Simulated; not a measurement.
**Convex hull of Na–Te**

Theory: DFT PBE, scalar-relativistic, plane waves, PAW. No spin polarisation.

Energies over the elements count from the elements' standard structures at the same level, with no fitted energy shifts.

These are static total energies at zero pressure. These runs have no spin–orbit coupling, which can matter for Te. Kohn–Sham gaps at this level usually fall short of measured ones. The missing spin–orbit coupling can work the other way here. In Na3Te2 R-3m, NaTe Immm, Na3Te4 P4/mmm, NaTe2 P4/mmm an odd number of electrons in the primitive cell allows no gap without spin; a larger cell or a magnetic state could open one. The reference form of Te is held partly by dispersion forces, which this level lacks.

Database cells and invented structures were relaxed alike (other known phases may be missing); the table has the lowest at each composition (cells that fell apart into unbonded atoms are left out). Materials Project cells can be hypothetical. The lowest database cell of Na (-0.001) lies slightly below the reference, and the hull starts from that value.

| phase | lowest structure | reached from | V (Å³/atom) | ΔE_f (eV/atom) | above hull (eV/atom) | gap on mesh (eV) |
| --- | --- | --- | --- | --- | --- | --- |
| Na3Te | P6_3/mmc (No. 194) | Ni3Sn (D0_19) type (P6_3/mmc) | 28.9 | -0.613 | 0.092 | 0.00 |
| Na2Te | Fm-3m (No. 225) | a cell as deposited in COD | 32.8 | -0.940 | 0.000 | 2.03 |
| Na3Te2 | R-3m (No. 166) | anti-tetradymite type (R-3m) | 31.3 | -0.705 | 0.147 | 0.00 |
| NaTe | Immm (No. 71) | CuTe type (Pmmn), changed on relaxing | 29.5 | -0.617 | 0.103 | 0.00 |
| Na3Te4 | P4/mmm (No. 123) | Na between sheets of the Se type, stage 1 | 30.0 | -0.546 | 0.079 | 0.00 |
| NaTe2 | P4/mmm (No. 123) | a relaxed cell, shaken at random and relaxed again | 33.6 | -0.466 | 0.033 | 0.00 |
| NaTe3 | P-3c1 (No. 165) | a Materials Project cell | 33.5 | -0.389 | 0.000 | 0.70 |

On the hull of the phases computed: Na2Te, NaTe3. The deepest is Na2Te at -0.940 eV/atom.

NaTe2 in this cell would release 33 meV/atom by parting into 20.0 % Na2Te + 80.0 % NaTe3 (shares of atoms). Na3Te4 in this cell would release 79 meV/atom by parting into 42.9 % Na2Te + 57.1 % NaTe3 (shares of atoms). Na3Te in this cell would release 92 meV/atom by parting into 25.0 % Na + 75.0 % Na2Te (shares of atoms). Some types were kept out of the candidates beforehand, so the set may lack a known form.
